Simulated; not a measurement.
The cell whose phonons are given is a generated cell of NbRu: the first start was made by placing the elements on the sites of a structure type, and the end was not matched to a known phase here, so it may be hypothetical.

Phonons of a relaxed structure of NbRu by density-functional perturbation theory (low response-accuracy setting, no LO–TO term) at Γ and zone-boundary points with q components 0 or ½ of the primitive reciprocal vectors. These are PBEsol (plane waves to 420 eV, PAW, scalar-relativistic) values and carry that method's errors. Γ-centred k-mesh 10×10×16, Fermi–Dirac smearing 0.05 eV. The values are rounded to 5 cm⁻¹; in metals and narrow-gap cells they move by 10 % and more with mesh and smearing.

```xyz
4
Lattice="3.0549 -3.3604 0.0000 3.0549 3.3604 0.0000 0.0000 0.0000 3.0127" Properties=species:S:1:pos:R:3 pbc="T T T"
Nb     1.4311     0.0000     0.0000
Nb     4.6787     0.0000     0.0000
Ru     3.0549     1.5291     1.5064
Ru     3.0549    -1.5291     1.5064
```

Space group Cmmm (No. 65), AFLOW prototype AB_oC8_65_j_g (as in VIr).

**Question.** Is this structure dynamically stable at those wavevectors?

**Answer.** It is dynamically unstable: imaginary modes at S (½, 0, 0) (70i cm⁻¹).

**Question.** Give the phonon wavenumbers.

**Answer.** 
| q | wavenumbers (cm⁻¹; i marks imaginary) |
|---|---|
| Γ | 0 (×3), 115 (×2), 130, 140, 145, 170 (×2), 200, 240 |
| S (½, 0, 0) | 70i, 55, 75, 100, 125, 145, 150 (×2), 170, 185, 195, 200 |
| Y (½, ½, 0) | 85, 95, 100 (×2), 105, 115, 120, 145, 160, 190, 225, 235 |
| Z (0, 0, ½) | 105, 135 (×2), 145, 150, 165, 185 (×2), 195 (×2), 220, 260 |

**Question.** The atoms are displaced along the most unstable mode at S (½, 0, 0) (largest move 0.15 Å) and cell and atoms are relaxed. What results?

**Answer.** The pattern moves Nb by 0.92, Ru by 1.00 (largest amplitude of each element, relative to the largest of all) and lowers the symmetry to P2/m (No. 10) in a cell of 8 atoms. On relaxation it does not go back: it reaches P2/m (No. 10), 0.02 eV/atom below the parent; volume +0.1 %.

NbRu is taken in the monoclinic space group P2/m (No. 10), Pearson symbol mP8. Conventional cell: a = 4.5405 Å, b = 3.0521 Å, c = 8.9632 Å, α = γ = 90.00°, β = 94.25°. Nb1 on 2m has 8 Ru at 2.582–2.739 Å and 6 Nb at 3.052–3.302 Å. Nb2 on 2m has 1 Nb at 2.639 Å and 2 Nb at 3.052 Å and 3 Nb at 3.222–3.448 Å and 8 Ru at 2.717–2.838 Å. Ru1 on 2n has 8 Nb at 2.686–2.838 Å and 6 Ru at 3.052–3.135 Å. Ru2 on 2n sees 2 Nb at 2.582 Å and 6 Nb at 2.717–2.783 Å and 5 Ru at 3.008–3.132 Å. (Neighbours: up to the widest gap in distance over summed covalent radii, below 1.35, at either atom.)

No spin polarisation in the result.
